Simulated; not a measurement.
PbI2 (CdI2 type)

```xyz
3
Lattice="4.5593 0.0000 0.0000 -2.2796 3.9485 0.0000 0.0000 0.0000 6.9727" Properties=species:S:1:pos:R:3 pbc="T T T"
Pb     0.0000     0.0000     0.0000
I      0.0000     2.6323     1.8890
I      2.2796     1.3162     5.0836
```

In each cell atom 1 (Pb, nearest neighbour I at 3.240 Å; its periodic images, 4.6 Å or more away, move with it) moves by s·(0.707, 0.707, 0.000) (along Cartesian [110]), the rest being held.

Method: PBE-D3(BJ) (plane waves to 420 eV, PAW, scalar-relativistic). k mesh 7×7×4 (Γ-centred), Fermi-Dirac smearing 0.05 eV. E stands for the smeared free energy. PbI2 was relaxed with its symmetry unable to fall. Spin-orbit coupling is left out, though I and Pb are heavy. The PAW data are the program's earlier set. The zero of ΔE is the undisplaced structure.

```csv
s (Å),ΔE (meV/cell)
-0.320,withheld
-0.256,55.1
-0.192,30.0
-0.128,13.0
-0.064,3.2
0.000,0.0
0.064,3.2
0.128,13.0
0.192,30.0
0.256,55.1
0.320,withheld
```

**Question.** Fit an even polynomial form (powers 2, 4) to the given rows and predict ΔE at s = 0.320.

**Answer.** Least squares on the 9 given rows: ΔE = (778.5)·s² + (950.0)·s⁴, in meV/cell with s in Å; root-mean-square residual 0.01 meV/cell. At 0.320 the fit gives 89.7 meV/cell; the calculation gives 89.5 meV/cell, so the extrapolation is off by 0.2 (+0.2 %). The quadratic term alone would give 79.7 meV/cell.

(For displaced atoms, the force is minus the slope of the energy, and its curvature is a force constant, which sets phonon frequencies.)
